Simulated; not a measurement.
Question: SiO2 in space group P6_3/mmc (No. 194; Si on 2c, O on 4f) is relaxed with the unnamed program at the PBE level (PAW). What lattice parameters of the conventional cell result?

Answer: a = 2.624 Å, c = 11.652 Å.

Question: Give the free coordinates with the occupied sites.

Answer: In one choice of origin and axes:

```json
[
 {"atom": "Si", "site": "2c", "symmetry": "-6m2", "x": "0.3333", "y": "0.6667", "z": "0.2500"},
 {"atom": "O", "site": "4f", "symmetry": "3m.", "x": "0.6667", "y": "0.3333", "z": "0.1567"}
]
```

Question: Is it a metal or does it have a gap at this level?

Answer: A gap of 3.19 eV, indirect.

The cell is a constructed one: a structure type filled with these elements; the Crystallography Open Database files this formula in space group No. 194, but the cells were not matched. It is not the phase usual at ambient conditions (space group No. 92, 152, 154). The cell was relaxed with PBE under the symmetry of its start; its stability against distortions is not shown here. The volume moved by 58 % from the start of the relaxation. A crystal of weakly bound layers computed without a dispersion correction: the cell and the soft elastic constants depend strongly on that.

Potentials: the later of the program's two PAW sets.
